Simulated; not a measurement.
LiSn:
```
LiSn
1.0
    5.16314     0.00000     0.00000
    0.00000     3.22838     0.00000
   -2.11763     0.00000     7.51224
Li Sn
3 3
Direct
  0.73772   0.50000   0.67185
  0.26228   0.50000   0.32815
  0.50000   0.50000   0.00000
  0.75256   0.00000   0.33881
  0.24744   0.00000   0.66119
  0.00000   0.00000   0.00000
```

Relaxed with PBE. Special points in fractions of this cell's reciprocal vectors: Γ (0.000, 0.000, 0.000); Z (0.000, 0.500, 0.000); D (0.000, 0.500, 0.500); B (0.000, 0.000, 0.500); A (-0.500, 0.000, 0.500); E (-0.500, 0.500, 0.500); C2 (-0.500, 0.500, 0.000); Y2 (-0.500, 0.000, 0.000).

Problem. List the band energies nearest the Fermi level at these points for DFT-PBE with spin–orbit coupling with PAW potentials.

Solution. In eV from the Fermi level; about four levels below and three above (degenerate sets whole), none deeper than 8.9 eV; points with the same levels are listed once.

```csv
k,below,above
Γ,-2.01 -2.01 -1.42 -1.42,1.09 1.09 2.06 2.06
Z,-0.32 -0.32 -0.31 -0.31,0.43 0.43 0.79 0.79
D,-0.70 -0.70 -0.24 -0.24,1.15 1.15 1.37 1.37
B,-1.50 -1.50 -1.15 -1.15,0.32 0.32 0.90 0.90
A,-2.73 -2.73 -2.67 -2.67,0.05 0.05 0.59 0.59
E,-0.61 -0.61 -0.43 -0.43,1.87 1.87 2.34 2.34
C2,-0.91 -0.91 -0.68 -0.68,2.01 2.01 2.53 2.53
Y2,-3.04 -3.04 -2.82 -2.82,0.81 0.81 0.99 0.99
```

Space group P2/m. The first step of the workflow began from a Materials Project structure, measured or hypothetical; the Crystallography Open Database files this formula in space group No. 10, but the cells were not matched. Whether it is the stable phase at ambient conditions was not checked. Symmetry was held in the PBE relaxation; its stability against distortions is not shown here.

Potentials: the later of the program's two PAW sets.
